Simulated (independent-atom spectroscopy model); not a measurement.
## Angle-resolved photoemission from 0.8 nm Fe on SrTiO₃

Model calculation of the angle-resolved photoelectron peak ratio of a uniform film on a substrate, with effective attenuation lengths from TPP-2M inelastic mean free paths (nominal band gaps) corrected for elastic scattering by the single-scattering albedo, Dirac-Hartree-Slater cross sections, magic-angle geometry in the dipole approximation. Angles are from the surface normal. Film Fe (7.58 g/cm³) on SrTiO₃ (5.12 g/cm³), photon energy 5414.7 eV, peaks Fe 2s (film) and Ti 1s (substrate).

Attenuation lengths: 5.02 nm for the film peak in the film, 0.678 nm for the substrate peak in the film and 0.856 nm in the substrate.

The ratio is R = R∞·[1 − exp(−d/(L_f cos θ))]/exp(−d/(L_s cos θ)), with L_f and L_s the first two lengths and R∞ = 3.198 the ratio of the bulk signals, which holds the third.

```csv
emission angle (°),film/substrate ratio
0,1.53
10,1.58
20,1.75
30,2.10
40,2.80
45,3.42
50,4.39
55,6.06
```
